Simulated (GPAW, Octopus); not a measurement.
This is a calculation of CdO2 for Octopus 16.4. The cell comes from a database or a generator and needn't be the stable form of this composition.

The input inp:

```
CalculationMode = gs
UnitsOutput = eV_Angstrom
PeriodicDimensions = 3
ExperimentalFeatures = yes
PseudopotentialSet = pseudodojo_pbesol
%LatticeParameters
 1*angstrom | 1*angstrom | 1*angstrom
%
%LatticeVectors
 3.4762295762 | 0 | 0
 -1.7381147881 | 3.0105031223 | 0
 0 | 0 | 4.148076
%
%ReducedCoordinates
 "Cd" | 0 | 0 | 0
 "O" | 0.3333333333 | 0.6666666667 | 0.244219
 "O" | 0.6666666667 | 0.3333333333 | 0.755781
%
%Spacing
 0.11213644*angstrom | 0.11213644*angstrom | 0.11211016*angstrom
%
DerivativesOrder = 8
%KPointsGrid
 9 | 9 | 7
%
KPointsUseSymmetries = yes
XCFunctional = gga_x_pbe_sol + gga_c_pbe_sol
SmearingFunction = fermi_dirac
Smearing = 0.05*eV
ExtraStates = 7
Eigensolver = chebyshev_filter
ConvRelDens = 3e-7
MaximumIter = 120
```

Potentials or basis: pseudodojo_pbesol (PseudoDojo 0.4, PBEsol).

The run is started by

```console
$ OMP_NUM_THREADS=1 octopus > out.log
```

Translate it to GPAW 26.7.0 (ASE script). Potentials or basis there: PAW data sets generated for this functional, cutoff 800 eV.

As run (cutoffs and basis follow the program's own potentials, and thresholds, step limits or extra output files can differ):

run.py

```python
from ase import Atoms
from ase.dft.bandgap import bandgap
from ase.io import write
from ase.units import GPa
from gpaw import GPAW, PW, setup_paths

setup_paths.insert(0, '.')

atoms = Atoms(['Cd', 'O', 'O'],
              cell=[[3.4762295762, 0.0, 0.0],
                    [-1.7381147881, 3.0105031223, 0.0],
                    [0.0, 0.0, 4.148076]],
              scaled_positions=[[0.0, 0.0, 0.0],
                                [0.3333333333, 0.6666666667, 0.244219],
                                [0.6666666667, 0.3333333333, 0.755781]],
              pbc=True)

calc = GPAW(mode=PW(800),
            xc='PBEsol',
            kpts={'size': (9, 9, 7), 'gamma': True},
            occupations={'name': 'fermi-dirac', 'width': 0.05},
            nbands=22,
            convergence={'density': 1e-05, 'energy': 1e-05},
            maxiter=150,
            txt='gpaw.txt')
atoms.calc = calc
energy = atoms.get_potential_energy()
forces = atoms.get_forces()
stress = atoms.get_stress()
calc.write('gs.gpw')
write('result.traj', atoms)
print(f'Energy: {energy:.6f} eV')
print('Forces (eV/A):')
print(forces.round(4))
print('Stress (GPa):', (stress / GPa).round(3))
print('Fermi level:', round(calc.get_fermi_level(), 4), 'eV')
print(f'Gap: {bandgap(calc)[0]:.4f} eV, direct: {bandgap(calc, direct=True)[0]:.4f} eV')
```

Potentials or basis: PAW data sets generated in the run's folder for this functional, pw.

Launch:

```bash
$ gpaw-setup -f PBEsol Cd O
$ OMP_NUM_THREADS=1 python run.py
```

Both were run:

|  | Octopus | GPAW |
| --- | --- | --- |
| Largest force | 0.295 eV/Å | 0.356 eV/Å |

The potentials hold 32 and 24 valence electrons a cell.

Wall times with 3 atoms in the input: PBEsol single point in GPAW, 42 s on one thread of AMD EPYC 7R13 (Zen 3). The hosts were shared, so the times are rough.
